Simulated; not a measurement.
An unnamed-code run. Input:

Unnamed-code input:
```yaml
crystal:
  lattice:
    - [0.0, 2.5389740344, 2.5389740344]
    - [2.5389740344, 0.0, 2.5389740344]
    - [2.5389740344, 2.5389740344, 0.0]
  atoms:
    - { symbol: S, position: [0.0, 0.0, 0.0] }
    - { symbol: Zn, position: [0.5, 0.5, 0.5] }
kpoints:
  mp_grid: { grid: [7, 7, 7] }
hamiltonian:
  xc: hse06
  pseudopotentials: { kind: paw }
scf:
  occupations: { method: fixed }
checkpoint: { read: static.run }
output: { bader: true, populations: true }
```

Output (shortened):

```
WARN checkpoint.read: basis.xc_grid differs: saved 2, current 1 (points along each axis for each point of the dense box …
WARN checkpoint.read: where the exact-exchange loop starts from the saved orbitals it accepts no state on its first cycle, because this run solves another …
Pseudopotentials: kind: paw
Pseudopotential: S, paw, valence charge 6
Pseudopotential: Zn, paw, valence charge 12
Functional definition: HSE06
davidson cushion auto → on  (no smearing: the cushion is to keep the highest requested band from converging to the state above it …
Crystal: 2 atoms, lattice volume = 32.734 Å³
Basis set: ecut = 420 eV, 645 PW (Γ)
Bands: 13, of which v1, the nominal top of the filled ones, is band 9 counted from 1 (8 counted from 0)
Symmetry: 48 space group operations
Space group: Fm-3m (ITA 225), of the structure as read, at distance tolerance 3.2e-5 Å
k-points: 20 of 343
PAW frozen core: S, regenerated for the run's functional, and the local potential with it
PAW frozen core: Zn, regenerated for the run's functional, and the local potential with it
Initial density: read from a saved state, or passed on in memory by an earlier SCF of this step, an earlier step, the calling program or the single point that …
Initial wavefunctions: those read from a saved state, or passed on in memory by an earlier step or the calling program
Eigensolver: davidson
Functional: x = pbe(κ = 0.804, μ = 0.2195149727645171) + 0.25 (exact − pbe) at short range (hse, ω = 0.20786987370883472 Å⁻¹), c = pbe(β = 0.06672455060314922); HSE06 as pw.x's `hse` composes it (authors' and Libxc's form: `xc: wpbeh`)
Exchange kernel: α = 0.2500, screened, ω = 0.2079 Å⁻¹, Wigner–Seitz truncation, v(0) = 1046.7847 eV·Å³, q-mesh 7×7×7, nearest image of the exchange supercell L …
Frozen-core exchange: fock
iter 1 solved again at ethr=8.95e-11 eV; its pass at ethr=1.00e-1 eV (dr2=1.61e-8 eV) is discarded
SCF iter   1: F=—  HF=-4222.760481 eV  |F-HF|=—  |Δ(HF+E_count)|=         —  Δρ=8.67e-6  dr2=3.82e-8  ethr=8.95e-11  ⟨swp⟩=4.4  Hψ=1321  notcnv=0
preconditioner: auto → none
iter 2 solved again at ethr=7.33e-12 eV; its pass at ethr=8.95e-11 eV (dr2=1.32e-9 eV) is discarded
SCF iter   2: F=-4222.760481 eV  HF=-4222.760481 eV  |F-HF|=2.16e-9  |Δ(HF+E_count)|=   1.29e-8  Δρ=2.19e-6  dr2=4.86e-9  ethr=7.33e-12  ⟨swp⟩=2.7  Hψ=1454  notcnv=0
SCF 1 converged in 2 iterations: F = -4222.760481 eV  dr2 = 4.86e-9
hybrid outer 1: dexx = +2.838e-9 eV, tail = 1.78e-7 eV
Crystal: 2 atoms, lattice volume = 32.734 Å³
Initial density: handed on by an earlier stage of this run
Initial wavefunctions: those handed on with the density
Exchange kernel: α = 0.2500, screened, ω = 0.2079 Å⁻¹, Wigner–Seitz truncation, v(0) = 1046.7847 eV·Å³, q-mesh 7×7×7, nearest image of the exchange supercell L …
Frozen-core exchange: fock
SCF iter   1: F=—  HF=-4222.760484 eV  |F-HF|=—  |Δ(HF+E_count)|=         —  Δρ=7.81e-6  dr2=2.93e-8  ethr=5.56e-9  ⟨swp⟩=2.0  Hψ=600  notcnv=0
preconditioner: auto → none
iter 2 solved again at ethr=5.68e-12 eV; its pass at ethr=1.58e-10 eV (dr2=1.02e-9 eV) is discarded
SCF iter   2: F=-4222.760484 eV  HF=-4222.760484 eV  |F-HF|=2.50e-9  |Δ(HF+E_count)|=   1.09e-8  Δρ=2.26e-6  dr2=1.43e-9  ethr=5.68e-12  ⟨swp⟩=3.1  Hψ=1429  notcnv=0
SCF 2 converged in 2 iterations: F = -4222.760484 eV  dr2 = 1.43e-9
hybrid outer 2: dexx = +2.689e-9 eV, tail = 5.86e-9 eV, Δε = 6.35e-4 eV (about 2.98e-4 eV left of the loop's levels)
hybrid SCF converged: 2 outer / 4 inner (+0 warm-up), last move |dexx| = 2.69e-9 eV, tail = 5.86e-9 eV
Stability not checked (fock_operator)
Free energy (F): -4222.760484 eV
Frozen-core exchange: fock
Harris-Foulkes:  -4222.760484 eV  (|F-HF|=2.50e-9)
Internal energy: -4222.760484 eV  (E = F + TS)
E sigma→0 (E₀):  -4222.760484 eV
Fermi energy:    7.687091 eV
--- Per-component energies (eV) ---
  E_band       = 14.023456
  E_kinetic    = 237.676076
  E_local      = -1814.877347  (includes V_loc(G=0)·N_el)
  E_nonlocal   = 650.155427
  E_hartree    = 765.852955
  E_xc         = -186.252521
  E_vxc        = -111.298979  (∫ρ·V_xc dr)
  E_exx        = -53.191997  (= α·E_x^exact, valence–valence)
  E_paw        = -2430.051959  (= ΣΔE_a)
  E_vpaw       = -372.951608  (= ΣTr[D̂ρ^β])
  E_aug_tail   = -0.000375  (compensation charges beyond the density's cutoff)
  E_ewald      = -1392.618062
  E_core_change = 0.547318  (= ΣΔE_core)
  E_smearing   =  0.000000  (= −TS)
  E_closure    =  0.000000  (closes the sum)
  Σ components = -4222.760484   (vs F -4222.760484, Δ=0.00e0)
  [band-id]    e_kinetic+e_local+e_nonlocal+2·e_hartree+e_vxc+2·e_exx+e_vpaw+e_augmentation_tail = 14.025110   (vs E_band 14.023456, Δ=1.65e-3)
--- Band table (eV; the first three rows and the last of 20) ---
  k-point 0: bands = ["-7.4308", "-0.3952", "-0.3952", "-0.3429", "-0.3429", "-0.3429", "7.1920", "7.1920", "7.1920", "10.8557", "17.9154"]
  k-point 1: bands = ["-7.1705", "-0.4442", "-0.4442", "-0.3658", "-0.3192", "-0.3192", "5.5366", "7.2534", "7.2534", "12.2019", "16.8507"]
  k-point 2: bands = ["-6.4741", "-0.5604", "-0.5604", "-0.4675", "-0.2565", "-0.2565", "3.1557", "7.4184", "7.4184", "13.0227", "15.7925"]
  k-point 19: bands = ["-5.3144", "-0.5515", "-0.4258", "-0.3490", "-0.1590", "0.1270", "3.0933", "3.2394", "5.0747", "12.0152", "15.8115"]
  band table: 11 of 11 bands, residual norms ≤ 1.0e-3 eV
  guard bands above this table: 2 of the run's 13 bands. The solve was not asked for them (output.publish_guard_bands: true or output.eigenvalues …
--- Löwdin populations: 2 sites ---
  site symbol       q [e]
     0      S      7.1608
     1     Zn     10.6648
  spilling = 0.009690 (of n_electrons = 18.000000)
--- Bader charges: 2 sites ---
  site symbol  charge [e]  shift [e]
     0      S     -1.0729     0.0018
     1     Zn      1.0729     0.0018
  shift: an alarm, by how much a part of what the PAW files miss would move the charge. Where it is large, compare
  with a run on PAW files of another source; a small one proves nothing
  estimated error of the sums over rays = 2.4e-4 e
```

Cost: about 60 core-seconds (a rough figure) on shared cores.

This is a known high-pressure phase of the composition, computed here at zero pressure and temperature. Symmetry was held in the HSE06 relaxation; its stability against distortions is not shown here.

Potentials: the later of the program's two PAW sets.

The unnamed code is a plane-wave DFT program.
